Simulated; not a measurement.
Problem. Monolayer PdSb₂ (planar pentagonal (Cairo)-type, P4/mbm in the vacuum cell, 6 atoms) is relaxed with the unnamed program at the r²SCAN+D4 level (PAW). What in-plane lattice constant results?

Solution. a = 6.693 Å; 0.00 Å between the outermost nuclei.

Band gap: 0.34 eV (direct). Valence-band maximum: at M. Conduction-band minimum: at M. Ionisation potential (Kohn–Sham): 5.30 eV. Electron affinity (Kohn–Sham): 4.96 eV. Electron effective mass along the cell axes, in the valley at M: band 1: 0.11 mₑ; band 2: 0.11 mₑ. Hole effective mass along the cell axes, in the valley at M: band 1: 0.12 mₑ; band 2: 0.12 mₑ. At both edges the two bands meet at M and are strongly warped: along the cell's diagonals one is much heavier and the other lighter. Gap with spin–orbit coupling: 0.39 eV (indirect, with both band edges slightly off M).

The layer was typed in or built on a layer type; whether it exists free-standing was not checked. It is flat by the symmetry kept. The cell was relaxed with r²SCAN+D4 under the symmetry of its start; its stability against distortions is not shown here. The run is not spin-polarised. Spin–orbit coupling is left out wherever it is not named.

Potentials: the later of the program's two PAW sets.
